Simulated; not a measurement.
An input:

Input:
```yaml
crystal:
  lattice:
    - [2.9918481397, 0.0, 0.0]
    - [0.0, 2.9918481397, 0.0]
    - [0.0, 0.0, 17.2292344206]
  atoms:
    - { symbol: Ti, position: [0.5, 0.0, 0.8185292671] }
    - { symbol: N, position: [0.0, 0.5, 0.8124806262] }
    - { symbol: Ti, position: [0.0, 0.5, 0.938024424] }
    - { symbol: N, position: [0.5, 0.0, 0.9382059433] }
    - { symbol: Ti, position: [0.5, 0.0, 0.061975576] }
    - { symbol: N, position: [0.0, 0.5, 0.0617940567] }
    - { symbol: Ti, position: [0.0, 0.5, 0.1814707329] }
    - { symbol: N, position: [0.5, 0.0, 0.1875193738] }
    - { symbol: Mg, position: [0.5, 0.0, 0.3137657925] }
    - { symbol: O, position: [0.0, 0.5, 0.3141550344] }
    - { symbol: Mg, position: [0.0, 0.5, 0.4380576011] }
    - { symbol: O, position: [0.5, 0.0, 0.4380192788] }
    - { symbol: Mg, position: [0.5, 0.0, 0.5619423989] }
    - { symbol: O, position: [0.0, 0.5, 0.5619807212] }
    - { symbol: Mg, position: [0.0, 0.5, 0.6862342075] }
    - { symbol: O, position: [0.5, 0.0, 0.6858449656] }
kpoints:
  mp_grid: { grid: [14, 14, 3] }
basis: { xc_grid: 2 }
hamiltonian:
  xc: pbe
  pseudopotentials: { paw: { folder: ./paw }, kind: paw }
scf:
  occupations: { method: gaussian, width: 0.05 }
relax:
  f_tol: 0.01
  max_steps: 60
  cell: { stress_tol: 0.03 }
output: { eigenvalues: true }
```

How many symmetry operations and irreducible k-points will the run report?

16 operations, 72 of 588 k-points.

With a cutoff of 420 eV, how many plane waves at Γ?

2901.

It took roughly 5 core-minutes on shared server cores.

Space group P4/nmm. The start of the workflow was typed in or built on a structure type; neither database checked (COD, Materials Project) lists it. Its standing as an ambient phase is unchecked. Symmetry was held in the PBE relaxation; its stability against distortions is not shown here. No spin polarisation was allowed.

Potentials: the earlier of the program's two PAW sets.

The program is a plane-wave DFT code.
